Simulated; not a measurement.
Mg₂Si:
```
CELL_PARAMETERS angstrom
      0.00000     3.16982     3.16982
      3.16982     0.00000     3.16982
      3.16982     3.16982     0.00000
ATOMIC_POSITIONS crystal
  Mg 0.25000 0.25000 0.25000
  Mg 0.75000 0.75000 0.75000
  Si 0.00000 0.00000 0.00000
```

This is the r²SCAN-relaxed structure.

Task: All from r²SCAN (plane waves, PAW), unless another level is named. Give the band gap.

Result: 0.45 eV (indirect).

Task: And the formation energy from the elements (no fitted shifts)?

Result: -0.20 eV/atom.

Task: Predict the conduction-band minimum.

Result: at X (3 equivalent valleys).

Task: Predict the valence-band maximum.

Result: at Γ.

Space group Fm-3m (fluorite or antifluorite type). The cell was relaxed with r²SCAN under the symmetry of its start. The references are the lowest solids computed at this level, not always the standard phases.

Potentials: the earlier of the program's two PAW sets.
